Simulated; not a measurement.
In DFT-r²SCAN+D4 with PAW potentials, MoS2 in the hexagonal phase (P6_3/mmc; Mo on 2b, S on 4f) relaxes to a = 3.177 Å, c = 12.581 Å. Mo has 6 nearest neighbours from 2.40 Å (trigonal prismatic); S has 3 nearest neighbours from 2.40 Å (trigonal pyramidal). Against the elements it lies at -0.99 eV/atom, with no fitted shifts.

The Kohn–Sham gap is 1.05 eV (indirect). The valence maximum lies at Γ and the conduction minimum at K (2 equivalent valleys). HSE06 on the same cell gives 1.45 eV. Gap from r²SCAN+D4 with spin–orbit coupling: 1.04 eV. The electron mass is 0.48, 0.48, 24 mₑ (principal values). The hole mass is 0.78 mₑ (isotropic).

An equation-of-state fit gives a bulk modulus of 31.2 GPa. The relaxed-ion elastic constants in GPa are C11 = 227, C12 = 61.9, C13 = 12.3, C33 = 35.3, C44 = 8.8. Perturbation theory gives ε∞ = 14.6 (xx = yy), 5.48 (zz). Letting the ions move raises it to ε0 = 14.7 (xx = yy), 5.50 (zz). Born charges are Mo -0.70, S +0.35 e. The phonon dispersion is stable (no imaginary branch). Without the LO–TO term the highest mode at Γ lies at 476 cm⁻¹. Bader charges are Mo +1.32, S -0.66 e.

The workflow started from a Materials Project entry (that database holds measured and hypothetical structures alike). Its sites differ from those of the usual phase in this space group: another stacking or structure type. Symmetry was held in the r²SCAN+D4 relaxation. The run is not spin-polarised. The references are the lowest solids computed at this level, not always the standard phases. Scalar-relativistic: spin–orbit coupling is off unless named, which matters more the heavier the elements.

Potentials: the earlier of the program's two PAW sets. The files were generated under PBE; for other functionals the program regenerates the frozen cores, and for LDA and PBEsol the local potential too.
